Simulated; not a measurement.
C in space group Ibam (No. 72; C on 8j, C on 4a) under volume change, PBE (plane waves, PAW), shape and atoms relaxed at each volume.

```tsv
V (Å³/atom)	E − E(relaxed) (meV/atom)	P (GPa)	gap on the k-mesh (eV)
5.241	62.9	41.96	2.63
5.413	26.6	25.88	2.72
5.586	6.3	12.00	2.81
5.759	0.0	0.01	2.88
5.932	5.7	-10.33	2.94
6.104	21.8	-19.24	3.00
6.277	46.8	-26.90	3.05
```

### Question
What does a third-order Birch–Murnaghan fit give for V₀, B₀ and B′?

### Answer
V₀ = 5.76 Å³/atom, B₀ = 370 GPa, B′ = 3.9.

### Question
How does the gap respond to pressure near equilibrium?

### Answer
dE_g/d ln V ≈ 2.3 eV, so dE_g/dP = −(dE_g/d ln V)/B₀ ≈ -6.3 meV/GPa (for the gap sampled on this mesh).

The start of the workflow was typed in or built on a structure type; neither database checked (COD, Materials Project) lists it. It is not the phase usual at ambient conditions (space group No. 194, 227). The PBE relaxation kept the symmetry of its start; its stability against distortions is not shown here. The volume moved by 20 % from the start of the relaxation.

Potentials: the later of the program's two PAW sets.
